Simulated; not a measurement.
## Be3H2 and its competing phases

All numbers below come from DFT PBE, scalar-relativistic, plane waves, PAW. Settings: cutoff 420 eV, Γ-centred meshes spaced at most about 0.3 Å⁻¹, and about 0.25 Å⁻¹ or finer for metals (2π included), Gaussian smearing. No spin polarisation.

Formation energies are uncorrected and refer to the elements' standard structures at the same level (H₂ as a molecule).

Temperature and zero-point effects are left out. Weakly bound directions are ill-defined at this level, which has no dispersion term (Be3H2 P-3m1). With hydrogen, zero-point motion can shift formation energies by some tens of meV/atom.

The competitors are the elements and 1 reference phase of this chemical system (from databases or known types: BeH2), relaxed at the same level; other known phases may be missing.

The candidate was reached from: ordered vacancies on the anion sites of caesium chloride.

```
Be H
1.0
     2.29512    0.00000    0.00000
    -1.14756    1.98763    0.00000
     0.00000    0.00000    7.41417
Be H
3 2
Direct
  0.00000 0.00000 0.00000
  0.66667 0.33333 0.24993
  0.33333 0.66667 0.75007
  0.66667 0.33333 0.62961
  0.33333 0.66667 0.37039
```

The lowest competing mixture at this composition:

| phase | space group | source | share of atoms | ΔE_f (eV/atom) |
| --- | --- | --- | --- | --- |
| Be | - | element | 0.4000 | 0.000 |
| BeH2 | Ibam (No. 72) | Materials Project | 0.6000 | -0.053 |

Problem. What are the hull's energy here, the candidate's formation energy and its margin?

Solution. The hull lies at -0.032 eV/atom, the weighted sum of the last column. The candidate has 0.227 eV/atom, which is 0.26 eV/atom above it. The candidate matches no cell in the subsets of the Crystallography Open Database and the Materials Project at hand. A phase this far over the hull is unlikely to be made.
